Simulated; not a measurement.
**How far is this Sn₄Te from the hull?**

All numbers below come from DFT PBE, scalar-relativistic, plane waves, PAW. All cells share a 420 eV cutoff and Γ-centred k meshes spaced at most about 0.3 Å⁻¹ (about 0.25 or finer for metals, 2π included). No spin polarisation.

Energies over the elements count from the elements' standard structures at the same level, with no fitted energy shifts. The references include grey tin.

These are static total energies at zero pressure. These runs have no spin–orbit coupling, which can matter for Te. The reference form of Te is held partly by dispersion forces, which this level lacks.

The competitors are the elements and 3 reference phases of this chemical system (from databases or known types: Sn3Te, SnTe, SnTe3), relaxed at the same level; other known phases may be missing.

The candidate was reached from: Fe4N type (Pm-3m).

```cif
data_structure
_symmetry_space_group_name_H-M 'Pm-3m'
_symmetry_Int_Tables_number 221
_cell_length_a 5.8436
_cell_length_b 5.8436
_cell_length_c 5.8436
_cell_angle_alpha 90.000
_cell_angle_beta 90.000
_cell_angle_gamma 90.000
_cell_volume 199.55
loop_
_atom_site_label
_atom_site_type_symbol
_atom_site_symmetry_multiplicity
_atom_site_Wyckoff_symbol
_atom_site_fract_x
_atom_site_fract_y
_atom_site_fract_z
_atom_site_occupancy
Sn1 Sn 3 c 0.00000 0.50000 0.50000 1
Sn2 Sn 1 a 0.00000 0.00000 0.00000 1
Te1 Te 1 b 0.50000 0.50000 0.50000 1
```

The lowest competing mixture at this composition:

```tsv
phase	space group	source	share of atoms	ΔE_f (eV/atom)
Sn	-	element	0.6000	0.000
SnTe	Fm-3m (No. 225)	Materials Project	0.4000	-0.288
```

Problem. What are the hull's energy here, the candidate's formation energy and its margin?

Solution. The hull lies at -0.115 eV/atom, the weighted sum of the last column. The candidate has 0.616 eV/atom, which is 0.73 eV/atom above it. The candidate matches no cell in the subsets of the Crystallography Open Database and the Materials Project at hand. The margin is far too high for a likely synthesis.
